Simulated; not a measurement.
Unnamed-code input:

Unnamed-code input:
```yaml
crystal:
  lattice:
    - [3.7961210843, -2.2928880106, 0.0]
    - [3.7961210843, 2.2928880106, 0.0]
    - [0.0, 0.0, 4.5128352097]
  atoms:
    - { symbol: Ga, position: [0.9926912637, 0.3323787162, 0.25] }
    - { symbol: Ga, position: [0.0073087363, 0.6676212838, 0.75] }
    - { symbol: Ga, position: [0.3323787162, 0.9926912637, 0.75] }
    - { symbol: Ga, position: [0.6676212838, 0.0073087363, 0.25] }
kpoints:
  mp_grid: { grid: [11, 11, 9] }
  band_path:
    path:
      - [[0.0, 0.0, 0.0], [0.5, 0.5, 0.0], [0.3412064563, 0.6587935437, 0.0]]  # Γ-Y-F_0
      - [[-0.3412064563, 0.3412064563, 0.0], [0.0, 0.0, 0.0], [0.0, 0.0, 0.5], [-0.3412064563, 0.3412064563, 0.5]]  # Δ_0-Γ-Z-B_0
      - [[0.3412064563, 0.6587935437, 0.5], [0.5, 0.5, 0.5], [0.5, 0.5, 0.0]]  # G_0-T-Y
      - [[0.0, 0.0, 0.0], [0.0, 0.5, 0.0], [0.0, 0.5, 0.5], [0.0, 0.0, 0.5], [0.5, 0.5, 0.5]]  # Γ-S-R-Z-T
    npoints: 10
hamiltonian:
  xc: r2scan
  dispersion: d4
  pseudopotentials: { kind: paw }
scf:
  n_extra_bands: 8
  convergence: { dr2_threshold: 0.0000000001 }
  occupations: { method: gaussian, width: 0.1 }
checkpoint: { write: metal.run }
output:
  forces: true
  stress: true
  eigenvalues: true
  cutoff_correction: 700 eV
  dos:
    e_range: [-15.0, 12.0]
    de: 0.05
    nscf_kmesh: { grid: [16, 16, 14] }
    projected: { site_lists: { cell: [Ga] } }
```

Output (shortened):

```
Pseudopotentials: kind: paw
Pseudopotential: Ga, paw, valence charge 13
Functional definition: r2SCAN
Crystal: 4 atoms, lattice volume = 78.560 Å³
Basis set: ecut = 500 eV, 2009 PW (Γ), exchange–correlation on 144×144×144 points (64 copies of the dense FFT grid, shifted against one another)
Bands: 34, of which v1, the nominal top of the filled ones, is band 26 counted from 1 (25 counted from 0)
Symmetry: 8 space group operations
Space group: Cmcm (ITA 63), of the structure as read, at distance tolerance 4.3e-5 Å
k-points: 180 of 1089
PAW frozen core: Ga, regenerated for the run's functional
Initial wavefunctions: pseudopotential atomic-orbital guess
Eigensolver: davidson
Functional: x = r2scan, c = r2scan; τ floored in thin density (d = 2e-4 eV/Å³)
SCF iter   1: F=—  HF=-15161.611262 eV  |F-HF|=—  |Δ(HF+E_count)|=         —  Δρ=1.10e-2  dr2=4.88e-2  dr2_τ=5.21e-3  ethr=1.77e-3  ⟨swp⟩=5.4  Hψ=24479  notcnv=0  defer=29
all-band conjugate gradients solve this SCF's bands
preconditioner: auto → Kerker (q_TF=auto, 2.547 Å⁻¹)
SCF iter   2: F=—  HF=-15161.630024 eV  |F-HF|=—  |Δ(HF+E_count)|=   1.88e-2  Δρ=3.18e-3  dr2=8.28e-3  dr2_τ=1.30e-4  ethr=9.38e-5  ⟨swp⟩=2.0  Hψ=13272  notcnv=0  defer=408
SCF iter   3: F=—  HF=-15161.628737 eV  |F-HF|=—  |Δ(HF+E_count)|=   1.29e-3  Δρ=2.64e-3  dr2=5.07e-3  dr2_τ=1.24e-5  ethr=1.59e-5  ⟨swp⟩=2.5  Hψ=9540  notcnv=0  defer=408
SCF iter   4: F=—  HF=-15161.628024 eV  |F-HF|=—  |Δ(HF+E_count)|=   7.13e-4  Δρ=1.09e-3  dr2=1.08e-3  dr2_τ=2.42e-6  ethr=9.76e-6  ⟨swp⟩=2.2  Hψ=7157  notcnv=0  defer=408
SCF iter   5: F=—  HF=-15161.627913 eV  |F-HF|=—  |Δ(HF+E_count)|=   1.11e-4  Δρ=2.99e-4  dr2=8.72e-5  dr2_τ=1.78e-7  ethr=2.08e-6  ⟨swp⟩=2.6  Hψ=9125  notcnv=0  defer=408
SCF iter   6: F=—  HF=-15161.627910 eV  |F-HF|=—  |Δ(HF+E_count)|=   2.72e-6  Δρ=4.75e-5  dr2=3.78e-6  dr2_τ=1.84e-8  ethr=1.68e-7  ⟨swp⟩=2.2  Hψ=7361  notcnv=0  defer=408
SCF iter   7: F=—  HF=-15161.627910 eV  |F-HF|=—  |Δ(HF+E_count)|=   3.36e-7  Δρ=9.73e-6  dr2=1.45e-7  dr2_τ=5.69e-10  ethr=7.26e-9  ⟨swp⟩=2.0  Hψ=6816  notcnv=0  defer=408
SCF iter   8: F=—  HF=-15161.627910 eV  |F-HF|=—  |Δ(HF+E_count)|=   2.69e-8  Δρ=3.92e-6  dr2=1.55e-8  dr2_τ=8.81e-11  ethr=2.80e-10  ⟨swp⟩=2.9  Hψ=10208  notcnv=0  defer=408
SCF iter  10: F=-15161.627910 eV  HF=-15161.627910 eV  |F-HF|=5.28e-11  |Δ(HF+E_count)|=  8.13e-10  Δρ=2.53e-7  dr2=3.99e-11  dr2_τ=9.13e-13  ethr=1.00e-12  ⟨swp⟩=9.6  Hψ=28316  notcnv=0
SCF 1 converged in 10 iterations: F = -15161.627910 eV  dr2 = 3.99e-11
NSCF: frozen V_eff on 114 k-points
NSCF: frozen V_eff on 584 k-points
SCF converged after 10 iterations
Free energy (F): -15161.627910 eV
Harris-Foulkes:  -15161.627910 eV  (|F-HF|=5.28e-11)
Internal energy: -15161.625256 eV  (E = F + TS)
E sigma→0 (E₀):  -15161.626583 eV
Entropy (-TS):   -0.002654 eV (-0.663 meV/atom)
Estimated correction to a cutoff of 700 eV: -0.004128 eV
Fermi energy:    8.872890 eV
--- Per-component energies (eV) ---
  E_band       = -212.372603
  E_kinetic    = 460.366042
  E_local      = -7748.173418  (includes V_loc(G=0)·N_el)
  E_nonlocal   = 1698.482393
  E_hartree    = 3642.364174
  E_xc         = -250.857411
  E_vxc        = -240.586771  (∫ρ·V_xc dr)
  E_paw        = -8004.282630  (= ΣΔE_a)
  E_vpaw       = -1680.368590  (= ΣTr[D̂ρ^β])
  E_aug_tail   = -0.000155  (compensation charges beyond the density's cutoff)
  E_vtau       = 13.179759  (kinetic-family band-sum trace: ∫τ·v_τ [+ j·A + Jᵃ·Aᵃ] dr)
  E_ewald      = -4956.298306
  E_disp       = -0.613665  (pairwise vdW)
  E_core_change = -2.612279  (= ΣΔE_core)
  E_smearing   = -0.002654  (= −TS)
  E_closure    = 0.000000  (closes the sum)
  Σ components = -15161.627910   (vs F -15161.627910, Δ=0.00e0)
  [band-id]    e_kinetic+e_local+e_nonlocal+2·e_hartree+e_vxc+e_vpaw+e_augmentation_tail+e_vtau = -212.372392   (vs E_band -212.372603, Δ=2.11e-4)
--- Forces (eV/Å), atoms counted from 1 ---
  atom   1  Ga     0.00282539     0.00507050     0.00000000
  atom   2  Ga    -0.00282539    -0.00507050     0.00000000
  atom   3  Ga     0.00282539    -0.00507050     0.00000000
  atom   4  Ga    -0.00282539     0.00507050     0.00000000
  max |Σ_I F_I| component: 0.00e0 eV/Å
--- Stress (GPa, compression-positive) ---
       -0.057294       0.000000       0.000000
        0.000000      -0.106482       0.000000
        0.000000       0.000000       0.214715
  P = ⅓ Tr σ = 0.0170 GPa (0.170 kbar)
  The stress holds the Pulay correction. Without it, at fixed plane waves, as pw.x and ABINIT print it: P = -0.0484 GPa
  The stress includes an estimate of the error left by incomplete SCF convergence (largest component  0.0000 GPa …
--- Band table (eV; the first three rows and the last of 180) ---
  k-point 0: bands = ["-6.8070", "-6.7826", "-6.7634", "-6.7203", "-6.6397", "-6.6247", "-6.6136", "-6.6095", "-6.5494", "-6.5404", "-6.4940", "-6.4932", "-6.4754", "-6.4544", "-6.4353", "-6.3320", "-6.3294", "-6.3159", "-6.2906", "-6.2296", "-2.8135", "4.6137", "5.2620", "6.3836", "6.7814", "7.7121", "10.0165", "10.0682", "11.6232", "13.8884", "14.0405", "14.3603", "15.6044", "15.6844"]
  k-point 1: bands = ["-6.8086", "-6.7840", "-6.7466", "-6.7241", "-6.6439", "-6.6207", "-6.6183", "-6.6088", "-6.5689", "-6.5308", "-6.5036", "-6.4729", "-6.4685", "-6.4522", "-6.4377", "-6.3382", "-6.3360", "-6.3062", "-6.3019", "-6.2260", "-2.7166", "3.3599", "6.4826", "6.5476", "6.8699", "7.7927", "10.1180", "10.1820", "11.6742", "12.6388", "13.1286", "15.0155", "15.1775", "16.7696"]
  k-point 2: bands = ["-6.8054", "-6.7843", "-6.7345", "-6.7072", "-6.6503", "-6.6496", "-6.6089", "-6.6048", "-6.5837", "-6.5179", "-6.5087", "-6.4626", "-6.4472", "-6.4441", "-6.4439", "-6.3522", "-6.3479", "-6.3327", "-6.2864", "-6.2194", "-2.4250", "1.9564", "6.7776", "7.1335", "7.8940", "8.0235", "10.1800", "10.7665", "11.2569", "11.8043", "12.0216", "14.0870", "14.6740", "15.7350"]
  k-point 179: bands = ["-6.8306", "-6.8216", "-6.7764", "-6.7566", "-6.7320", "-6.7144", "-6.6670", "-6.6492", "-6.5453", "-6.5276", "-6.4910", "-6.4852", "-6.4478", "-6.3923", "-6.3447", "-6.3149", "-6.2739", "-6.2639", "-6.2019", "-6.1945", "0.6043", "1.4995", "2.6239", "3.3171", "6.0408", "6.4937", "9.5376", "10.1333", "15.2912", "16.2897", "16.6878", "17.4855", "17.7689", "18.6869"]
  band table: 34 of 34 bands, residual norms ≤ 1.0e-3 eV
```

Cost: about 2.2 core-minutes (a rough figure) on shared cores.

The workflow started from a Materials Project entry (that database holds measured and hypothetical structures alike); the Crystallography Open Database files this formula in space group No. 63, but the cells were not matched. It is not the phase usual at ambient conditions (space group No. 64). The cell keeps a stress of up to 0.2 GPa. The cell was relaxed with r²SCAN+D4 under the symmetry of its start; its stability against distortions is not shown here. The pairwise dispersion correction was not fitted to metals. Axis ratios of metals converge slowly with the k-mesh, so a and c are less sure than the volume. Scalar-relativistic: spin–orbit coupling is off unless named, which matters more the heavier the elements.

Potentials: the later of the program's two PAW sets.

The unnamed code is a plane-wave DFT program.
